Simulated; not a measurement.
How much do the gradients of SrCaLaBiO6 depend on the method?

Cell: a computed structure from the Materials Project (it need not be an observed phase), atoms as given.

Space group P-4n2 (No. 118); a = 5.9771, c = 8.6366 Å.

```csv
site,Wyckoff,site symmetry,x,y,z
Sr,2d,2.22,0.5000,0.0000,0.2500
Ca,2b,-4..,0.0000,0.0000,0.5000
La,2c,2.22,0.0000,0.5000,0.2500
Bi,2a,-4..,0.0000,0.0000,0.0000
O9,4e,2..,0.0000,0.0000,0.2436
O13,8i,1,0.3200,0.1570,0.9866
```

One atom of each set is listed.

First run. All values are calculated (DFT, PBE, plane waves and PAW, scalar-relativistic, 420 eV cutoff, Γ-centred 4×4×3 k-points, Fermi–Dirac smearing 0.02 eV), not measured.

```json
{"site": "Sr", "V_zz (10²¹ V/m²)": "-8.57", "η": "1.00"}
{"site": "Ca", "V_zz (10²¹ V/m²)": "-1.31", "η": "0.00"}
{"site": "La", "V_zz (10²¹ V/m²)": "32.4", "η": "0.70"}
{"site": "Bi", "V_zz (10²¹ V/m²)": "-5.38", "η": "0.00"}
{"site": "O9", "V_zz (10²¹ V/m²)": "6.23", "η": "0.43"}
{"site": "O13", "V_zz (10²¹ V/m²)": "8.37", "η": "0.30"}
```

Second run. The same atoms and settings, except that the functional is r2SCAN and the cutoff is 500 eV.

**Question.** What does the second run give?

**Answer.** 

| site | V_zz | η | change of V_zz |
| --- | --- | --- | --- |
| Sr | 8.85 | 1.00 | – |
| Ca | -1.40 | 0.00 | -0.09 |
| La | 33.1 | 0.69 | +0.73 |
| Bi | -5.50 | 0.00 | -0.12 |
| O9 | 6.34 | 0.42 | +0.11 |
| O13 | 8.61 | 0.29 | +0.24 |

The largest change of V_zz along a kept axis is on La, from 32.4 to 33.1. In per cent, |V_zz| changes by +7 on Ca, +2 on La, +2 on Bi, +2 to +3 on O (all sites that start above 0.5, bar those whose gradient vanishes or changes sign or whose main axis turns by over 40°). On Sr the largest principal value lies along another axis in the second run, so the two V_zz can't be compared directly.

Spin–orbit coupling is left out, which by the program's warning shifts gradients at and beside heavy atoms such as Bi by some per cent, and by up to a factor of two.
For the second run: At this cell the principal stresses reach 5 GPa in size with r2SCAN, which can matter for small gradients. The largest force is 0.5 eV/Å, so the atoms aren't at the calculated equilibrium and relaxing them would move these values.

Timing: of two timed runs behind this (inputs of 20 atoms), the shorter needed 58 s of wall time and the longer 2.3 min, on 2 threads of Arm Neoverse N1. Launch command: `dft run input.yaml --threads 2 --pin off --max-ram 5120MiB --backend cpu --events-out ev --progress --plain --runs-dir out`. The hosts were shared with other jobs. The program was a development build.
